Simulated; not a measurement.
MgS (rock salt, Fm-3m) at seven volumes, PBEsol (plane waves, PAW), scaled uniformly. One row is withheld.

| V (Å³/atom) | P (GPa) |
|---|---|
| 15.824 | ? |
| 16.345 | 5.50 |
| 16.867 | 2.55 |
| 17.389 | 0.01 |
| 17.910 | -2.16 |
| 18.432 | -4.03 |
| 18.954 | -5.64 |

Task: Fit the shown pressures and predict the withheld one.

Result: P = (3/2)B₀(x^(7/2) − x^(5/2))[1 + (3/4)(B′ − 4)(x − 1)] with x = (V₀/V)^(2/3). Least squares on the six rows gives V₀ = 17.392 Å³/atom, B₀ = 78.1 GPa, B′ = 4.07. At V = 15.824, x = 1.0650 and P = 8.95 GPa. The run itself gave 8.94 GPa.

The cell was relaxed with PBEsol under the symmetry of its start; phonons on a q-mesh show no instability.

Potentials: the earlier of the program's two PAW sets. The files were generated under PBE; for other functionals the program regenerates the frozen cores, and for LDA and PBEsol the local potential too.
